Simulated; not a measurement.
Problem. Each is relaxed and computed with DFT-PBEsol with PAW potentials. Which is the only one with a gap?
A) FeSi2, Cmce (Fe on 8f, Fe on 8d, Si on 16g, Si on 16g)
B) Fe2Si, P4/mmm (Fe on 2g, Fe on 1b, Fe on 1c, Si on 2h)
C) Fe3Si, P4/mmm (Fe on 2h, Fe on 1a, Si on 1b)
D) SiGe, P-6m2 (Ge on 1a, Si on 1f)

Solution. A, FeSi2, Cmce (Fe on 8f, Fe on 8d, Si on 16g, Si on 16g). FeSi2: gap 0.74 eV (indirect); Fe2Si: metal; Fe3Si: metal; SiGe: metal. Spin orders computed, not proven ground states: Fe2Si, P4/mmm (Fe on 2g, Fe on 1b, Fe on 1c, Si on 2h) antiferromagnetic; Fe3Si, P4/mmm (Fe on 2h, Fe on 1a, Si on 1b) antiferromagnetic. Constructed cells (a structure type filled with these elements, in neither database checked): SiGe, P-6m2 (Ge on 1a, Si on 1f). Standing as an ambient phase not checked: FeSi2, Cmce (Fe on 8f, Fe on 8d, Si on 16g, Si on 16g); Fe2Si, P4/mmm (Fe on 2g, Fe on 1b, Fe on 1c, Si on 2h); Fe3Si, P4/mmm (Fe on 2h, Fe on 1a, Si on 1b). All cells were relaxed under the symmetry of their starts (and spin orders); stability against distortions was not tested throughout. Rows with no word on spin ran without spin polarisation. Scalar-relativistic: spin–orbit coupling is off unless named, which matters more the heavier the elements.

Potentials: the later of the program's two PAW sets.
